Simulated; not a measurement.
Relaxed candidate structures of Rb:

A. Pm-3m (No. 221), cP1, simple cubic type; a = b = c = 4.627 Å, α = β = γ = 90.00°; Rb 1a (0.000, 0.000, 0.000)

B. C2/m (No. 12), mS2; a = 6.1855 Å, b = 7.8023 Å, c = 4.9854 Å, α = γ = 90.00°, β = 127.77°; close to I4/mmm at 0.1 Å; Rb 2a (0.000, 0.000, 0.000)

Rank these by energy per atom (lowest first), as r2SCAN (plane waves to 500 eV, PAW, scalar-relativistic) gives it.

B (reference), A (+0.10 eV/atom)

Probably no minimum, since a slightly shaken restart fell lower: Pm-3m, cP1, simple cubic type (by 0.10 eV/atom, to C2/m). Each run could gain symmetry but not lose that of its start, so entries can be saddle points. All of these are generated cells (placed on structure types, drawn at random, substituted or restacked) that were not matched to a known phase here. Static energies at zero pressure. No spin polarisation in the result.
